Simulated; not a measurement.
A run. Input:

Input:
```yaml
crystal:
  lattice:
    - [2.8996788773, 0.0, 0.0]
    - [-1.4498394387, 2.5111955706, 0.0]
    - [0.0, 0.0, 42.0]
  periodic: [true, true, false]
  atoms:
    - { symbol: H, position: [0.3333333333, 0.6666666667, 0.4094895251] }
    - { symbol: O, position: [0.3333333333, 0.6666666667, 0.4328271693] }
    - { symbol: Nb, position: [0.6666666667, 0.3333333333, 0.4669140758] }
    - { symbol: N, position: [0.0, 0.0, 0.5] }
    - { symbol: Nb, position: [0.3333333333, 0.6666666667, 0.5330859242] }
    - { symbol: O, position: [0.6666666667, 0.3333333333, 0.5671728307] }
    - { symbol: H, position: [0.6666666667, 0.3333333333, 0.5905104749] }
kpoints:
  mp_grid: { grid: [24, 24, 1] }
basis: { xc_grid: 2 }
hamiltonian:
  xc: pbe
  pseudopotentials: { kind: paw }
scf:
  occupations: { method: gaussian, width: 0.05 }
relax:
  f_tol: 0.005
  max_steps: 150
output:
  eigenvalues: true
  stress: true
  write_potential: true
  volumetric_format: []
```

Output (shortened):

```
WARN output.stress: scf.convergence.dr2_threshold = 2.5e-8 eV (the default of a walk held to its f_tol) is looser than the 7e-10 eV advised for a printed …
Pseudopotential: H, paw, valence charge 1
Pseudopotential: O, paw, valence charge 6
Pseudopotential: Nb, paw, valence charge 13
Pseudopotential: N, paw, valence charge 5
Functional definition: PBE
Crystal: 7 atoms, lattice volume = 305.830 Å³
Basis set: ecut = 420 eV, 5949 PW (Γ), exchange–correlation on 40×40×576 points (8 copies of the dense FFT grid, shifted against one another)
Bands: 30, of which v1, the nominal top of the filled ones, is band 23 counted from 1 (22 counted from 0)
Symmetry: 12 space group operations
Space group: P-3m1 (ITA 164), of the structure as read, at distance tolerance 6.7e-5 Å
k-points: 61 of 576
SCF iter   1: F=—  HF=-10657.699209 eV  |F-HF|=—  |Δ(HF+E_count)|=         —  Δρ=5.18e-3  dr2=7.12e-1  ethr=1.77e-3  ⟨swp⟩=12.4  Hψ=13448  notcnv=0  defer=3
preconditioner: auto → LDOS
SCF iter   2: F=—  HF=-10657.654684 eV  |F-HF|=—  |Δ(HF+E_count)|=   4.45e-2  Δρ=1.22e-3  dr2=1.47e-2  ethr=1.58e-3  ⟨swp⟩=2.7  Hψ=2765  notcnv=0  defer=75
SCF iter   3: F=—  HF=-10657.656665 eV  |F-HF|=—  |Δ(HF+E_count)|=   1.98e-3  Δρ=6.02e-4  dr2=6.09e-3  ethr=3.27e-5  ⟨swp⟩=4.0  Hψ=4617  notcnv=0  defer=75
SCF iter   4: F=—  HF=-10657.656478 eV  |F-HF|=—  |Δ(HF+E_count)|=   1.87e-4  Δρ=5.68e-4  dr2=1.70e-3  ethr=1.35e-5  ⟨swp⟩=3.5  Hψ=3656  notcnv=0  defer=76
SCF iter   5: F=—  HF=-10657.656306 eV  |F-HF|=—  |Δ(HF+E_count)|=   1.72e-4  Δρ=1.50e-4  dr2=1.65e-4  ethr=3.78e-6  ⟨swp⟩=3.1  Hψ=3702  notcnv=0  defer=75
SCF iter   6: F=—  HF=-10657.656548 eV  |F-HF|=—  |Δ(HF+E_count)|=   2.42e-4  Δρ=7.14e-5  dr2=3.84e-5  ethr=3.67e-7  ⟨swp⟩=3.7  Hψ=4085  notcnv=0  defer=75
SCF iter   7: F=—  HF=-10657.656562 eV  |F-HF|=—  |Δ(HF+E_count)|=   1.41e-5  Δρ=1.76e-5  dr2=5.00e-6  ethr=8.53e-8  ⟨swp⟩=3.4  Hψ=3621  notcnv=0  defer=75
iter 8 did not close the SCF: its close was put off until two iterations running show no level that it waits for move by more than its bar …
SCF iter   8: F=-10657.656565 eV  HF=-10657.656565 eV  |F-HF|=1.02e-7  |Δ(HF+E_count)|=   2.42e-6  Δρ=9.11e-6  dr2=4.16e-7  ethr=1.39e-9  ⟨swp⟩=29.9  Hψ=24242  notcnv=0
iter 9 did not close the SCF: its close was put off until two iterations running show no level that it waits for move by more than its bar …
SCF iter   9: F=-10657.656565 eV  HF=-10657.656565 eV  |F-HF|=2.08e-8  |Δ(HF+E_count)|=   2.93e-7  Δρ=3.39e-6  dr2=8.19e-8  ethr=9.25e-10  ⟨swp⟩=16.0  Hψ=18799  notcnv=0
SCF iter  10: F=-10657.656565 eV  HF=-10657.656565 eV  |F-HF|=7.93e-9  |Δ(HF+E_count)|=   5.97e-8  Δρ=9.50e-7  dr2=1.24e-8  ethr=1.82e-10  ⟨swp⟩=13.4  Hψ=16504  notcnv=0
SCF 1 converged in 10 iterations: F = -10657.656565 eV  dr2 = 1.24e-8
relax step   1: F+E_penalty+E_count = -10657.65656518 eV  Δ(F+E_penalty+E_count) = +0.000e0 eV  max|allowed force component| = 2.611e-1 eV/Å  Δτ_max = 0.0000 Å  (10 SCF iters, dr2 threshold 6.25e-7 eV, accepted)
Crystal: 7 atoms, lattice volume = 305.830 Å³
iter 1 solved again at ethr=1.98e-4 eV; its pass at ethr=3.10e-3 eV (dr2=8.93e-2 eV) is discarded
SCF iter   1: F=—  HF=-10657.686887 eV  |F-HF|=—  |Δ(HF+E_count)|=         —  Δρ=6.98e-3  dr2=1.13e-1  ethr=1.98e-4  ⟨swp⟩=3.0  Hψ=8396  notcnv=0  defer=86
preconditioner: auto → LDOS
SCF iter   2: F=—  HF=-10657.680454 eV  |F-HF|=—  |Δ(HF+E_count)|=   6.43e-3  Δρ=2.01e-3  dr2=6.47e-2  ethr=8.25e-5  ⟨swp⟩=3.6  Hψ=3822  notcnv=0  defer=86
SCF iter   3: F=—  HF=-10657.675170 eV  |F-HF|=—  |Δ(HF+E_count)|=   5.28e-3  Δρ=3.51e-4  dr2=1.35e-3  ethr=4.73e-5  ⟨swp⟩=2.9  Hψ=3628  notcnv=0  defer=86
SCF iter   4: F=—  HF=-10657.675336 eV  |F-HF|=—  |Δ(HF+E_count)|=   1.67e-4  Δρ=3.27e-4  dr2=4.61e-4  ethr=9.89e-7  ⟨swp⟩=3.6  Hψ=4149  notcnv=0  defer=86
SCF iter   5: F=—  HF=-10657.675259 eV  |F-HF|=—  |Δ(HF+E_count)|=   7.72e-5  Δρ=5.75e-5  dr2=2.50e-5  ethr=3.38e-7  ⟨swp⟩=3.0  Hψ=3383  notcnv=0  defer=86
iter 6 did not close the SCF: its close was put off until two iterations running show no level that it waits for move by more than its bar …
SCF iter   6: F=-10657.675259 eV  HF=-10657.675260 eV  |F-HF|=5.71e-7  |Δ(HF+E_count)|=   8.46e-7  Δρ=1.28e-5  dr2=2.73e-6  ethr=3.12e-9  ⟨swp⟩=31.4  Hψ=24498  notcnv=0
SCF iter   7: F=-10657.675261 eV  HF=-10657.675260 eV  |F-HF|=1.79e-7  |Δ(HF+E_count)|=   5.68e-7  Δρ=6.57e-6  dr2=3.69e-7  ethr=2.00e-9  ⟨swp⟩=15.7  Hψ=19293  notcnv=0
SCF 2 converged in 7 iterations: F = -10657.675261 eV  dr2 = 3.69e-7
relax step   2: F+E_penalty+E_count = -10657.67526068 eV  Δ(F+E_penalty+E_count) = -1.870e-2 eV  max|allowed force component| = 5.615e-2 eV/Å  Δτ_max = 0.0553 Å  (7 SCF iters, dr2 threshold 4.26e-6 eV, accepted)
Crystal: 7 atoms, lattice volume = 305.830 Å³
SCF iter   1: F=—  HF=-10657.676058 eV  |F-HF|=—  |Δ(HF+E_count)|=         —  Δρ=1.03e-3  dr2=2.35e-3  ethr=5.72e-5  ⟨swp⟩=2.0  Hψ=4064  notcnv=0  defer=79
preconditioner: auto → LDOS
SCF iter   2: F=—  HF=-10657.675878 eV  |F-HF|=—  |Δ(HF+E_count)|=   1.80e-4  Δρ=2.90e-4  dr2=1.39e-3  ethr=5.22e-6  ⟨swp⟩=3.1  Hψ=3882  notcnv=0  defer=78
SCF iter   3: F=—  HF=-10657.675779 eV  |F-HF|=—  |Δ(HF+E_count)|=   9.91e-5  Δρ=5.91e-5  dr2=4.75e-5  ethr=3.10e-6  ⟨swp⟩=2.3  Hψ=2308  notcnv=0  defer=78
SCF iter   4: F=—  HF=-10657.675888 eV  |F-HF|=—  |Δ(HF+E_count)|=   1.09e-4  Δρ=5.64e-5  dr2=1.20e-5  ethr=1.06e-7  ⟨swp⟩=3.1  Hψ=3331  notcnv=0  defer=78
SCF iter   5: F=—  HF=-10657.675886 eV  |F-HF|=—  |Δ(HF+E_count)|=   1.72e-6  Δρ=9.83e-6  dr2=1.11e-6  ethr=2.67e-8  ⟨swp⟩=3.3  Hψ=3363  notcnv=0  defer=78
SCF iter   6: F=—  HF=-10657.675886 eV  |F-HF|=—  |Δ(HF+E_count)|=   6.35e-8  Δρ=5.57e-6  dr2=2.04e-7  ethr=4.38e-10  ⟨swp⟩=26.2  Hψ=21504  notcnv=0
SCF iter   7: F=-10657.675886 eV  HF=-10657.675886 eV  |F-HF|=1.69e-8  |Δ(HF+E_count)|=   1.13e-8  Δρ=9.43e-7  dr2=1.78e-8  ethr=4.38e-10  ⟨swp⟩=15.3  Hψ=16331  notcnv=0
SCF 3 converged in 7 iterations: F = -10657.675886 eV  dr2 = 1.78e-8
relax step   3: F+E_penalty+E_count = -10657.67588605 eV  Δ(F+E_penalty+E_count) = -6.254e-4 eV  max|allowed force component| = 1.838e-2 eV/Å  Δτ_max = 0.0087 Å  (7 SCF iters, dr2 threshold 1.97e-7 eV, accepted)
Crystal: 7 atoms, lattice volume = 305.830 Å³
SCF iter   1: F=—  HF=-10657.675790 eV  |F-HF|=—  |Δ(HF+E_count)|=         —  Δρ=3.58e-5  dr2=3.01e-6  ethr=5.82e-8  ⟨swp⟩=2.5  Hψ=3694  notcnv=0
preconditioner: auto → LDOS
SCF iter   2: F=—  HF=-10657.675893 eV  |F-HF|=—  |Δ(HF+E_count)|=   1.04e-4  Δρ=2.07e-5  dr2=9.55e-7  ethr=6.70e-9  ⟨swp⟩=3.0  Hψ=3915  notcnv=0
SCF iter   3: F=—  HF=-10657.675893 eV  |F-HF|=—  |Δ(HF+E_count)|=   1.16e-7  Δρ=4.37e-6  dr2=4.90e-8  ethr=2.12e-9  ⟨swp⟩=3.0  Hψ=3006  notcnv=0
SCF iter   4: F=-10657.675893 eV  HF=-10657.675893 eV  |F-HF|=2.19e-9  |Δ(HF+E_count)|=   4.98e-9  Δρ=5.37e-7  dr2=3.25e-9  ethr=5.56e-11  ⟨swp⟩=18.0  Hψ=17999  notcnv=0
SCF 4 converged in 4 iterations: F = -10657.675893 eV  dr2 = 3.25e-9
relax step   4: F+E_penalty+E_count = -10657.67589322 eV  Δ(F+E_penalty+E_count) = -7.174e-6 eV  max|allowed force component| = 6.206e-3 eV/Å  Δτ_max = 0.0004 Å  (4 SCF iters, accepted)
Crystal: 7 atoms, lattice volume = 305.830 Å³
SCF iter   1: F=—  HF=-10657.675959 eV  |F-HF|=—  |Δ(HF+E_count)|=         —  Δρ=1.61e-5  dr2=5.90e-7  ethr=4.04e-9  ⟨swp⟩=2.7  Hψ=3786  notcnv=0
preconditioner: auto → LDOS
SCF iter   2: F=—  HF=-10657.675894 eV  |F-HF|=—  |Δ(HF+E_count)|=   6.45e-5  Δρ=9.77e-6  dr2=4.78e-7  ethr=1.31e-9  ⟨swp⟩=3.0  Hψ=3888  notcnv=0
SCF iter   3: F=—  HF=-10657.675894 eV  |F-HF|=—  |Δ(HF+E_count)|=   3.15e-8  Δρ=1.16e-6  dr2=3.39e-8  ethr=1.06e-9  ⟨swp⟩=2.3  Hψ=2506  notcnv=0
SCF iter   4: F=-10657.675894 eV  HF=-10657.675894 eV  |F-HF|=4.07e-10  |Δ(HF+E_count)|=   1.46e-9  Δρ=1.46e-6  dr2=5.20e-9  ethr=5.56e-11  ⟨swp⟩=16.3  Hψ=16883  notcnv=0
SCF 5 converged in 4 iterations: F = -10657.675894 eV  dr2 = 5.20e-9
relax step   5: F+E_penalty+E_count = -10657.67589401 eV  Δ(F+E_penalty+E_count) = -7.846e-7 eV  max|allowed force component| = 8.899e-5 eV/Å  Δτ_max = 0.0001 Å  (4 SCF iters, accepted)
WARN: The output density's exchange-correlation potential varies sharply where the density is thin …
the relaxation is at rest under the 12 symmetry operations that the run kept from its start: a minimum is not shown …
SCF converged after 4 iterations
Stability not checked: this state was not tested for a lower state beside it, because too few of the mixer's solves of this state at the end of the SCF gave a …
Free energy (F): -10657.675894 eV
Harris-Foulkes:  -10657.675894 eV  (|F-HF|=4.07e-10)
Internal energy: -10657.672984 eV  (E = F + TS)
E sigma→0 (E₀):  -10657.674439 eV
Entropy (-TS):   -0.002910 eV (-0.416 meV/atom)
Fermi energy:    -2.213123 eV
--- Per-component energies (eV) ---
  E_band       = -958.232447
  E_kinetic    = 1305.409689
  E_local      = -207063.799075  (includes V_loc(G=0)·N_el)
  E_nonlocal   = 384.070851
  E_hartree    = 102719.351573
  E_xc         = -577.765297
  E_vxc        = -715.483484  (∫ρ·V_xc dr)
  E_paw        = -6591.846419  (= ΣΔE_a)
  E_vpaw       = -307.144497  (= ΣTr[D̂ρ^β])
  E_aug_tail   = 0.002730  (compensation charges beyond the density's cutoff)
  E_ewald      = 99166.902965
  E_smearing   = -0.002910  (= −TS)
  E_closure    =  0.000000  (closes the sum)
  Σ components = -10657.675894   (vs F -10657.675894, Δ=0.00e0)
  [band-id]    e_kinetic+e_local+e_nonlocal+2·e_hartree+e_vxc+e_vpaw+e_augmentation_tail = -958.240640   (vs E_band -958.232447, Δ=-8.19e-3)
--- Forces (eV/Å), atoms counted from 1 ---
  atom   1  H      0.00000000     0.00000000    -0.00005789
  atom   2  O      0.00000000     0.00000000    -0.00008899
  atom   3  Nb     0.00000000     0.00000000     0.00002166
  atom   4  N      0.00000000     0.00000000     0.00000000
  atom   5  Nb     0.00000000     0.00000000    -0.00002166
  atom   6  O      0.00000000     0.00000000     0.00008899
  atom   7  H      0.00000000     0.00000000     0.00005789
  max |Σ_I F_I| component: 1.39e-17 eV/Å
--- 2D stress c σ (N/m, compression-positive) ---
        6.252670       0.000000       0.000000
        0.000000       6.252670       0.000000
        0.000000       0.000000       0.000000
  P = ½ c Tr σ = 6.2527 N/m
--- Band table (eV; the first three rows and the last of 61) ---
  k-point 0: bands = ["-58.2198", "-58.1845", "-34.7440", "-34.3530", "-33.6552", "-33.6552", "-33.6413", "-33.6413", "-24.4044", "-24.3567", "-18.3435", "-12.8258", "-12.4481", "-8.7319", "-7.7840", "-7.7840", "-7.3508", "-7.3508", "-5.7529", "-5.7529", …
  k-point 1: bands = ["-58.2164", "-58.1814", "-34.7371", "-34.3494", "-33.6797", "-33.6657", "-33.6612", "-33.6455", "-24.3946", "-24.3489", "-18.3306", "-12.8037", "-12.4505", "-8.7531", "-7.8009", "-7.7752", "-7.3714", "-7.3535", "-5.8885", "-5.7826", …
  k-point 2: bands = ["-58.2066", "-58.1724", "-34.7168", "-34.3392", "-33.7515", "-33.7362", "-33.6783", "-33.6581", "-24.3662", "-24.3264", "-18.2935", "-12.7420", "-12.4560", "-8.8152", "-7.8503", "-7.7525", "-7.4276", "-7.3628", "-6.2279", "-5.8629", …
  k-point 60: bands = ["-57.9845", "-57.9845", "-34.6280", "-34.5995", "-34.5995", "-34.5097", "-34.1571", "-34.1571", "-23.8659", "-23.8659", "-17.5817", "-12.2037", "-12.2037", "-9.5195", "-9.3046", "-9.1643", "-9.1643", "-8.0648", "-8.0594", "-8.0594", …
  ° read free of the cell's end (the report's vacuum.weakly_bound_levels)
--- Relaxed structure (5 steps of the walk, 5 accepted, 0 SCFs on fresh bases) ---
  F+E_penalty+E_count = -10657.67589401 eV   max|allowed force component| = 8.899e-5 eV/Å
  cell:  # Å, volume = 305.8298 Å³
    - [2.899678877323706, 2.8867617993356545e-11, 0.0]
    - [-1.449839438686853, 2.5111955705650364, 0.0]
    - [0.0, 0.0, 42.0]
  atoms:
    - { symbol: H, position: [0.33333333333333337, 0.6666666666666667, 0.4083907526672331] }
    - { symbol: O, position: [0.33333333333333337, 0.6666666666666667, 0.43170814756071124] }
    - { symbol: Nb, position: [0.6666666666666667, 0.33333333333333337, 0.46622740157587084] }
    - { symbol: N, position: [0.0, 0.0, 0.5000000000000001] }
    - { symbol: Nb, position: [0.3333333333333333, 0.6666666666666667, 0.5337725984241294] }
    - { symbol: O, position: [0.6666666666666667, 0.33333333333333337, 0.5682918524392889] }
    - { symbol: H, position: [0.6666666666666667, 0.33333333333333337, 0.591609247332767] }
```

Cost: around 3 core-minutes (rough) on shared cores.

This run is a variant of the relaxed cell: strain -2 % along x, -2 % along y, atoms relaxed.

The layer was typed in or built on a layer type; whether it exists free-standing was not checked. The strained cell keeps its size and symmetry.

Potentials: the later of the program's two PAW sets.

The program is a plane-wave DFT code.
